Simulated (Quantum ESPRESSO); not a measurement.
Electric field gradients in SrTiO₃ (changed cell)

```yaml
crystal:
  lattice:
    - [3.95183, 0.00000, 0.00000]
    - [0.00000, 3.95183, 0.00000]
    - [0.00000, 0.00000, 3.83445]
  atoms:
    - { symbol: Sr, position: [0.00000, 0.00000, 0.00000] }
    - { symbol: Ti, position: [0.50000, 0.50000, 0.50000] }
    - { symbol: O, position: [0.50000, 0.00000, 0.50000] }
    - { symbol: O, position: [0.00000, 0.50000, 0.50000] }
    - { symbol: O, position: [0.50000, 0.50000, 0.00000] }
```
The cell was made here from a computed Materials Project entry: strained by -2 % along the cube axis and by +1 % across it, atoms relaxed (PBE without dispersion, pw.x of a modified build of Quantum ESPRESSO, symmetry kept). The parent is SrTiO3 in Pm-3m. Stability against distortions was not tested. The run has no spin polarisation.

Convention: |Vzz| is the largest principal value, η_Q = (Vxx − Vyy)/Vzz, |C_Q| = |eQVzz/h|. Cores are frozen. Against all-electron runs on small test molecules, this scheme's |Vzz| missed by −2 to +6 % on O. Sr, Ti had no test against all-electron runs. Static lattice: thermal averaging is not included.

Quadrupole moments taken as inputs (sizes, barn, from the tables of PySCF and pymatgen): ⁸⁷Sr 0.305, ⁴⁷Ti 0.302, ¹⁷O 0.0256.

**Question.** What do the calculations give at each independent site (field gradients by the PAW reconstruction of the field gradient on a scalar-relativistic PBE ground state (Quantum ESPRESSO, JTH datasets), 22.5 Ha, k-mesh 6×6×6 through Γ)?

**Answer.** 
```
site             site symmetry  Vzz (10²¹ V/m²)   η_Q  ∣C_Q∣ (MHz)
---------------  -------------  ---------------  ----  -----------
Sr (atom 1)              4/mmm            -0.29  0.00  2.17 (⁸⁷Sr)
Ti (atom 2)              4/mmm            -3.34  0.00  24.4 (⁴⁷Ti)
O1 (atoms 3, 4)            mmm             1.61  0.63   1.00 (¹⁷O)
O2 (atom 5)              4/mmm             0.29  0.00   0.18 (¹⁷O)
```
